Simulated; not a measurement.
Two states of FeSb

```
CELL_PARAMETERS angstrom
2.84738 2.84738 0.00000
-2.84738 2.84738 0.00000
0.00000 0.00000 5.69476
ATOMIC_POSITIONS crystal
Fe 0.00000 0.00000 0.00000
Fe 0.50000 0.50000 0.50000
Sb 0.00000 0.00000 0.50000
Sb 0.50000 0.50000 0.00000
```

The numbers come from plane-wave PAW DFT: PBEsol, 420 eV, 6×6×4 Γ-centred k points, fermi-dirac occupations (width 0.1 eV). Nothing was relaxed.

State A: Fe1 up, Fe2 up (collinear spin). State B: Fe1 up, Fe2 down (collinear spin).

Q: Which state is lower, and how do they differ?

A: State B is lower by 15.7 meV an atom at zero smearing; in free energy at this smearing B lies -9.4 meV an atom from A.

| state | free energy (meV/atom) | largest moment in a small sphere (μB) | net moment (μB/cell) | gap on mesh (eV) | pressure (GPa) | largest force (eV/Å) |
| --- | --- | --- | --- | --- | --- | --- |
| A | 9.4 | 2.92 | 5.78 | metal | -12.2 | 0.00 |
| B | 0.0 | 2.91 | 0.00 | metal | -12.3 | 0.00 |

Origin: a known structure type with other elements, at an estimated volume, so it need not be a known compound. Caveats: atoms or cell far from equilibrium.

Run times: of two timed runs behind this (inputs of 4 atoms), the shorter took 44 s of wall time and the longer 55 s, on one thread (processor not recorded). The program was a development build.
